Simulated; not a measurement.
## SnSe: relaxation

input.yaml:

```yaml
crystal:
  lattice:
    - [7.511155, 0.0, 0.0]
    - [0.0, 4.000615, 0.0]
    - [0.0, 0.0, 5.80792]
  atoms:
    - { symbol: Sn, position: [0.0703, 0.25, 0.8267] }
    - { symbol: Sn, position: [0.4297, 0.75, 0.3267] }
    - { symbol: Sn, position: [0.5703, 0.25, 0.6733] }
    - { symbol: Sn, position: [0.9297, 0.75, 0.1733] }
    - { symbol: Se, position: [0.1716, 0.25, 0.37428] }
    - { symbol: Se, position: [0.3284, 0.75, 0.87428] }
    - { symbol: Se, position: [0.6716, 0.25, 0.12572] }
    - { symbol: Se, position: [0.8284, 0.75, 0.62572] }
  symmetry: { tolerance: 0.0003 }
kpoints:
  mp_grid: { grid: [3, 5, 3], shift: [0, 0, 0] }
magnetization:
  spin_polarized: false
scf:
  occupations: { method: fermi_dirac }
  max_iter: [1, 2]
hamiltonian:
  pseudopotentials: { kind: paw }
  xc: r2scan
basis:
  ecutwfc: 500
output:
  forces: true
  stress: true
  eigenvalues: true
relax:
  max_steps: 40
  cell: {}
```

Run with:

```bash
dft run input.yaml --threads 1 --pin off --max-ram 2560MiB --backend cpu --events-out ev --progress --plain --runs-dir out
```

Origin of the cell: a known structure type with other elements, at an estimated volume, so it need not be a known compound.

Output:

```
Error: YAML parse error: error: line 22 column 13: expected string scalar
  --> <input>:22:13
   |
20 | scf:
21 |   occupations: { method: fermi_dirac }
22 |   max_iter: [1, 2]
   |             ^ expected string scalar
23 | hamiltonian:
24 |   pseudopotentials: { kind: paw }
   |
```

What is wrong with this input?

It holds a value of the wrong type: `scf.max_iter` typed as [1, 2]. The input was rejected before any iteration.

Cost: the run behind this (8 atoms in its input) lasted 0.02 s of wall time on one thread of Intel Xeon Platinum 8259CL (Skylake/Cascade Lake). The host was shared, and the program was a development build.
